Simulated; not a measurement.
W₂H₂NO₂:
```xyz
7
Lattice="3.0109 0.0000 0.0000 -1.5054 2.6075 0.0000 0.0000 0.0000 41.0000" Properties=species:S:1:pos:R:3 pbc="T T F"
H      0.0000     0.0000    16.8422
O      0.0000     0.0000    17.8273
W      1.5054     0.8692    19.3040
N      0.0000     0.0000    20.5000
W      0.0000     1.7383    21.6960
O      0.0000     0.0000    23.1727
H      0.0000     0.0000    24.1578
```
The layer is periodic in x and y and isolated along z.

Relaxed with PBE.

**Question.** All from plane-wave PAW PBE, unless another level is named. Give the electronic character.

**Answer.** metallic.

**Question.** Give the work function.

**Answer.** 2.24 eV.

**Question.** And the gap with spin–orbit coupling?

**Answer.** none.

Space group P-3m1 (M2XT2 MXene (hcp sites)-type). The layer was typed in or built on a layer type; whether it exists free-standing was not checked. The cell was relaxed with PBE under the symmetry of its start; phonons show weakly imaginary modes. The workflow began spin-polarised and lost its moments. No Hubbard U is applied. Spin–orbit coupling is left out wherever it is not named.

Potentials: the later of the program's two PAW sets.
